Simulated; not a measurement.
A starting guess for CaF2:

```xyz
12
Lattice="5.3176 0.0000 0.0000 0.0000 5.0989 0.0000 0.0000 0.0000 5.1274" Properties=species:S:1:pos:R:3 pbc="T T T"
Ca     0.1755     1.3639     1.2380
Ca     5.1421     3.7350     3.8017
Ca     2.4833     1.3639     3.8017
Ca     2.8343     3.7350     1.2380
F      1.9562     0.3638     1.9447
F      3.3614     4.7351     4.5084
F      0.7026     0.3638     4.5084
F      4.6150     4.7351     1.9447
F      3.9029     2.3461     2.5242
F      1.4147     2.7528     5.0879
F      4.0735     2.3461     5.0879
F      1.2441     2.7528     2.5242
```

### Question
What pressure and largest force component does r²SCAN (plane waves, PAW) find here?

### Answer
24.3 GPa and 0.46 eV/Å.

### Question
Cell and atoms are relaxed under the start's symmetry. What changes?

### Answer
The volume grows by 15.8 % and the energy changes by -193 meV/atom; space group Fm-3m (from Pca2_1). Structure at the end of this first relaxation, on a 5×5×5 k-mesh:
```xyz
12
Lattice="5.4405 0.0000 0.0000 0.0000 5.4406 0.0000 0.0000 0.0000 5.4406" Properties=species:S:1:pos:R:3 pbc="T T T"
Ca     0.0000     1.3602     1.1117
Ca     5.4405     4.0804     3.8320
Ca     2.7202     1.3602     3.8320
Ca     2.7203     4.0804     1.1117
F      1.3601     0.0000     2.4718
F      4.0804     5.4406     5.1921
F      1.3602     0.0000     5.1921
F      4.0803     5.4406     2.4718
F      4.0804     2.7203     2.4718
F      1.3601     2.7203     5.1921
F      4.0803     2.7203     5.1921
F      1.3602     2.7203     2.4718
```

The r²SCAN relaxation kept the start's symmetry operations and gained more, ending in the cubic fluorite structure.

Potentials: the earlier of the program's two PAW sets. The files were generated under PBE; for other functionals the program regenerates the frozen cores, and for LDA and PBEsol the local potential too.
